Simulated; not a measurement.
CdTe: one structure

An unreduced description of a crystal follows.

```
CdTe
1.0
   -1.77833     4.53514     1.91981
    5.17293    -3.72824    -0.68152
    3.05464     4.25196    -0.07464
Cd Te
1 1
Direct
  0.58606   0.35873   0.57508
  0.58606   0.85873   0.57508
```

### Question
Reduce this cell to its standard setting and name the space group.

### Answer
Cubic, point group m-3m, Pearson symbol cP2, CsCl type structure; the primitive cell holds 2 atoms. Sites, in one of the equivalent choices of origin:

Space group Pm-3m (No. 221); a = 3.7024 Å, b = 3.7024 Å, c = 3.7024 Å, α = 90.00°, β = 90.00°, γ = 90.00°

```
atom  site  symmetry       x       y       z
----  ----  --------  ------  ------  ------
Cd      1a      m-3m  0.0000  0.0000  0.0000
Te      1b      m-3m  0.5000  0.5000  0.5000
```

Cell and atoms are relaxed ones (PBEsol, not spin-polarised, no dispersion term). This is a model phase: the elements were set into a structure type, and it need not exist. Analysis: spglib and pymatgen, 0.01 Å.
